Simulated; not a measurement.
**Question.** TiO2 in space group P2_1/c (No. 14; Ti on 4e, O on 4e, O on 4e) is relaxed with the unnamed program at the r²SCAN level (PAW). What lattice parameters of the conventional cell result?

**Answer.** a = 4.804 Å, b = 4.867 Å, c = 5.041 Å, β = 99.9°.

**Question.** Give the free coordinates with the occupied sites.

**Answer.** In one choice of origin and axes:

```json
[
 {"atom": "Ti", "site": "4e", "symmetry": "1", "x": "0.2770", "y": "0.0545", "z": "0.2146"},
 {"atom": "O", "site": "4e", "symmetry": "1", "x": "0.5536", "y": "0.2580", "z": "0.0367"},
 {"atom": "O", "site": "4e", "symmetry": "1", "x": "0.0635", "y": "0.3222", "z": "0.3524"}
]
```

**Question.** Is it a metal or does it have a gap at this level?

**Answer.** A gap of 2.70 eV, indirect.

The first step of the workflow began from a Materials Project structure, measured or hypothetical; the Crystallography Open Database files this formula in space group No. 14, but the cells were not matched. It is not the phase usual at ambient conditions (space group No. 61, 136, 141). Symmetry was held in the r²SCAN relaxation; of distortions, only those at the zone centre were tested. No spin polarisation was allowed.

Potentials: the earlier of the program's two PAW sets.
